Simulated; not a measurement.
Total density of states per atom from plane-wave PAW r²SCAN+D4, in 0.25 eV bins, energy from the Fermi level:

```
E (eV) | states/eV/atom
    -7.85 |  0.00
    -7.60 |  0.00
    -7.35 |  0.00
    -7.10 | # 0.07
    -6.85 | ###### 0.29
    -6.60 | ################## 0.91
    -6.35 | ################### 0.96
    -6.10 | ######### 0.47
    -5.85 | ####### 0.35
    -5.60 | ####### 0.36
    -5.35 | ####### 0.34
    -5.10 | ############### 0.76
    -4.85 | ################ 0.81
    -4.60 | ########### 0.55
    -4.35 | ########### 0.58
    -4.10 | ################# 0.90
    -3.85 | ################ 0.80
    -3.60 | ######################### 1.30
    -3.35 | ############ 0.64
    -3.10 | ####################### 1.18
    -2.85 | ########### 0.56
    -2.60 | ######### 0.45
    -2.35 | ########## 0.51
    -2.10 |  0.00
    -1.85 | ########### 0.55
    -1.60 | ############## 0.71
    -1.35 | ##### 0.27
    -1.10 | # 0.07
    -0.85 | # 0.03
    -0.60 | # 0.07
    -0.35 | #### 0.18
    -0.10 | ########### 0.55
     0.15 | ########### 0.58
     0.40 | ############### 0.78
     0.65 | ########### 0.58
     0.90 | ####### 0.34
     1.15 | ########## 0.53
     1.40 | ############ 0.61
     1.65 | ############## 0.72
     1.90 | ####### 0.36
     2.15 | #################### 1.05
     2.40 | ############################## 1.55
     2.65 | ####################### 1.16
     2.90 | ########## 0.50
     3.15 |  0.00
     3.40 | #### 0.19
     3.65 | ###### 0.34
     3.90 | ############## 0.70
     4.15 | ################ 0.81
     4.40 | ############################# 1.50
     4.65 | ###################### 1.16
```

Q: Pick the material that matches.
A. Ba2N, 1T M2X-type layer
B. Hf2NO2, M2XT2 MXene (mixed sites)-type layer
C. Ti2FHN, Janus MXene-type layer
D. V2N3, prismatic M2X3-type layer

A: D, V2N3, prismatic M2X3-type layer

Space group P-6m2 (prismatic M2X3-type). The layer was typed in or built on a layer type; whether it exists free-standing was not checked. The cell was relaxed with r²SCAN+D4 under the symmetry of its start; its stability against distortions is not shown here. The workflow began spin-polarised and lost its moments.

Potentials: the later of the program's two PAW sets.
